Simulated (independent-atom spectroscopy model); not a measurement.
# Simulated characterisation of ThMg₂

Density 5.923 g/cm³ (from a cell in the Crystallography Open Database); formula mass 281 g/mol; mass fractions Th 82.7 %, Mg 17.3 %.

**X-ray optical constants.** Computed refractive index n = 1 − δ + iβ (Henke tables, independent atoms, no near-edge structure). The attenuation length counts photoabsorption alone, and no critical angle is given where β exceeds 0.3 δ.

| hν (eV) | δ | β | attenuation length (μm) | critical angle (°) |
| --- | --- | --- | --- | --- |
| 216 | 9.578e-03 | 2.562e-03 | 0.178 | 7.93 |
| 277 | 5.519e-03 | 1.305e-03 | 0.273 | 6.02 |
| 524.9 | 1.371e-03 | 8.956e-04 | 0.210 | – |
| 820 | 8.052e-04 | 4.633e-04 | 0.260 | – |
| 1740 | 2.568e-04 | 8.744e-05 | 0.649 | – |
| 2293.2 | 1.529e-04 | 3.572e-05 | 1.20 | 1.00 |
| 12398.4 | 6.259e-06 | 3.839e-07 | 20.7 | 0.203 |
| 15200 | 4.070e-06 | 1.834e-07 | 35.4 | 0.163 |
| 22162.9 | 1.974e-06 | 1.746e-07 | 25.5 | 0.114 |

The total electron density is 1.45 per Å³.

**Photon attenuation.** Mixture-rule values, computed from tabulated elemental coefficients (Elam et al. 2002): photoabsorption, coherent and incoherent scattering.

| hν (keV) | μ/ρ (cm²/g) | half-value layer (mm) | photo (%) | coherent (%) | incoherent (%) |
| --- | --- | --- | --- | --- | --- |
| 3.93 | 1136 | 0.00103 | 99.3 | 0.7 | 0.0 |
| 13.2 | 71.34 | 0.0164 | 95.0 | 4.9 | 0.1 |
| 15 | 51.87 | 0.0226 | 94.0 | 5.9 | 0.1 |
| 40 | 15.50 | 0.0755 | 93.8 | 5.6 | 0.6 |
| 50 | 8.753 | 0.134 | 91.7 | 7.1 | 1.2 |
| 80 | 2.661 | 0.440 | 85.0 | 11.0 | 3.9 |
| 100 | 1.542 | 0.759 | 80.1 | 13.2 | 6.7 |
| 122.1 | 3.411 | 0.343 | 92.8 | 4.3 | 3.0 |
| 300 | 0.4268 | 2.74 | 73.8 | 6.8 | 19.4 |
| 307 | 0.4072 | 2.87 | 72.9 | 6.8 | 20.2 |

**X-ray fluorescence.** Calculated with the Sherman equation for a thick sample under monochromatic light: primary fluorescence only, ideal detector. Only a fixed set of main lines is modelled (Kα, Kβ; from Sc Lℓ, Lη, Lα, Lβ1-4,6,15, Lγ1-3; from Gd Mα and Mβ, which are rough), and Siegbahn partners within 80 eV are merged at their weighted mean. Lines under 1 keV or 0.3 % are left out.

Conditions: 15 keV photons, incidence 45°, take-off 45° from the surface.

```
energy (keV)  assignment  relative intensity  depth (μm)
       1.254    Mg Kα1,2                0.62        0.32
       2.996    Th Mα1,2               100.0         1.6
       3.147       Th Mβ                74.3         1.7
```

The depth is the 1/e sampling depth of each line in this geometry.
